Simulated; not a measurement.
## Formation energy of Ca2Hg (fluorite type)

```
Hg Ca
1.0
     0.00000    3.75907    3.75907
     3.75907    0.00000    3.75907
     3.75907    3.75907    0.00000
Hg Ca
1 2
Direct
  0.00000 0.00000 0.00000
  0.25000 0.25000 0.25000
  0.75000 0.75000 0.75000
```

The cell comes from a relaxation on PAW files under the same functional, begun from a prototype that needn't be the stable phase.

Level of theory: DFT with PBE, scalar-relativistic, in the program; a Γ-centred 8×8×8 k mesh, Fermi–Dirac smearing of 0.05 eV, no spin polarisation. LAPW: all electrons, basis error target 0.5 meV/atom; PAW: frozen-core files, cutoff 420 eV.

The elements are taken as Ca fcc, Hg alpha-Hg, each relaxed on PAW files under the same functional and computed by the same method as the compound; zero-point and thermal terms are left out.

Spin–orbit coupling is left out, which matters for the heavy atoms.

Q: Give the formation energy by each method, with the residual pressure at this cell and the LAPW gap.

A: 

```csv
method,ΔE(formation) (eV/atom),P at this cell (GPa),gap (eV)
LAPW,-0.287,0.03,0.00
PAW,-0.287,0.03,–
```

Q: Give the LAPW value for one formula unit in kJ/mol.

A: -0.287 eV/atom × 3 atoms × 96.485 kJ/(mol·eV) = -83.1 kJ/mol, at zero temperature and without zero-point motion.

Q: What Bader charges does the PAW density give?

A: Hg1 -2.30 e, Ca2 +1.15 e.

Timing: of two timed runs behind this (inputs of 3 atoms), the shorter needed 22 s of wall time and the longer 29 s, on one thread of Intel Xeon Platinum 8124M (Skylake/Cascade Lake). Launch command: `dft run input.yaml --threads 1 --pin off --max-ram 3072MiB --backend cpu --events-out ev --progress --plain --runs-dir out`. The hosts were shared, so the times are rough. The program was a development build.
